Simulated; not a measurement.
cyclopentadiene on a (100) slab of SrO (Fm-3m (No. 225)), 3 planes, outer planes SrO (top) and SrO (bottom), 1 a cell of 53.0 Å², relaxed and still whole (its atoms last):

```xyz
35
Lattice="7.2816 0.0000 0.0000 0.0000 7.2816 0.0000 0.0000 0.0000 26.8466" Properties=species:S:1:pos:R:3 pbc="T T T"
Sr    1.8204    1.8204    8.0000
Sr    1.8204    5.4612    8.0000
Sr    5.4612    1.8204    8.0000
Sr    5.4612    5.4612    8.0000
O     3.6408    3.6408    8.0000
O     3.6408    0.0000    8.0000
O     0.0000    3.6408    8.0000
O     0.0000    0.0000    8.0000
Sr    3.6403    3.6394   10.5400
Sr    3.6398   -0.0012   10.5390
Sr   -0.0005    3.6405   10.5310
Sr    0.0000   -0.0022   10.5319
O     5.4610    5.4595   10.5456
O     5.4604    1.8193   10.5486
O     1.8201    5.4591   10.5467
O     1.8204    1.8198   10.5480
Sr    5.4661    5.4575   13.0939
Sr    5.4741    1.8196   13.0928
Sr    1.8147    5.4593   13.0963
Sr    1.8024    1.8184   13.0970
O    -0.0003   -0.0002   13.0330
O     0.0007    3.6349   13.0330
O     3.6438   -0.0160   13.0463
O     3.6422    3.6458   13.0547
C     3.2063    1.6337   18.4257
C     3.3327    0.4952   17.4556
C     3.4923    0.9926   16.2042
C     3.4855    2.4617   16.2665
C     3.3223    2.8512   17.5549
H     3.9877    1.6032   19.2060
H     2.2451    1.6065   18.9702
H     3.2950   -0.5552   17.7386
H     3.6000    0.4222   15.2693
H     3.5896    3.1113   15.3868
H     3.2744    3.8727   17.9269
```

All numbers below come from an electronic-structure code, DFT PBE+D3(BJ), scalar-relativistic, plane waves, PAW. Cutoff 420 eV; k points 2×2×1 on the computed 35-atom cell (Γ-centred); Gaussian smearing, width 0.05 eV; no spin polarisation. A dipole correction removes the field between periodic images along c.

It binds with 0.44 eV a molecule against the clean slab and the free molecule (no zero-point or thermal terms); its shortest contact is H–O 2.27 Å. Take first-order desorption with no barrier to adsorption, no reaction on the face and an assumed prefactor of 10^13 s⁻¹.

(1) How long does a molecule stay at 573 K?

(2) Where does its peak lie in a desorption experiment heated at 5 K/s?

(3) Another start (flat) ends as H + H5C5 with E_ads = -1.74 eV (negative is bound). What does this add?

Answers

(1) τ = ν⁻¹·exp(E/k_BT) with k_BT = 0.0494 eV: E/k_BT = 8.9, so τ ≈ 7×10^-10 s. At about one hit a site a second (10⁻⁶ mbar) the coverage is near τ × 1 s⁻¹, so a layer needs more than atmospheric pressure.

(2) The peak obeys E/(k_B·T_p²) = (ν/β)·exp(−E/k_BT_p). Solving gives T_p ≈ 170 K (E/k_BT_p = 30.1). An error of 0.1 eV in E moves it by about 39 K, and larger molecules have larger prefactors, which lowers it.

(3) The reacted state lies 1.30 eV below the whole molecule, and a relaxation reached it with no barrier from that start. The whole molecule may then be a precursor, and τ and T_p above hold only if it doesn't react first.

Wall times, where recorded: PBE+D3(BJ) cell relaxation (2 atoms), 1.1 s; PBE+D3(BJ) single point (3 runs, 11 to 35 atoms), 4.1 to 19 s each; PBE+D3(BJ) relaxation (5 runs, 11 to 35 atoms), 22 s to 15 min each. They ran on 4 threads of Arm Neoverse V2. Launch command of the longest: `dft run input.yaml --threads 4 --pin off --max-ram 10240MiB --backend cpu --events-out ev --progress --plain --runs-dir out`. This isn't a like-for-like benchmark. The hosts were shared, and the program was a development build.
